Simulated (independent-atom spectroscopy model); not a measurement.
Calculated for a thin film: kinematic factor at the mean atomic weight, Rutherford cross section in the laboratory frame with L'Ecuyer screening, area = atoms × cross section. Energy loss, isotope splitting and nuclear resonances are left out, resolution is ideal, and atoms about as light as the ion give no peak. Conditions: 3 MeV ⁷Li ions, scattering angle 160°.

Question: Every element of the compound shows at least one peak. Which elements are present, and in what ratio?

```csv
energy (keV),relative intensity
1114,10.7
1886,100.0
2237,87.6
```

In this model the signal per atom, relative to the largest, is 0.105 for the peak at 1114, 0.428 for the peak at 1886, 1.00 for the peak at 2237.

Answer: Nb₆Co₁₆Si₇. Assignments: 1114 Si, 1886 Co, 2237 Nb. Intensity over signal per atom gives Si 10.7/0.105 ≈ 100, Co 100.0/0.428 ≈ 230, Nb 87.6/1.00 ≈ 88, in the ratio 7 : 16 : 6.
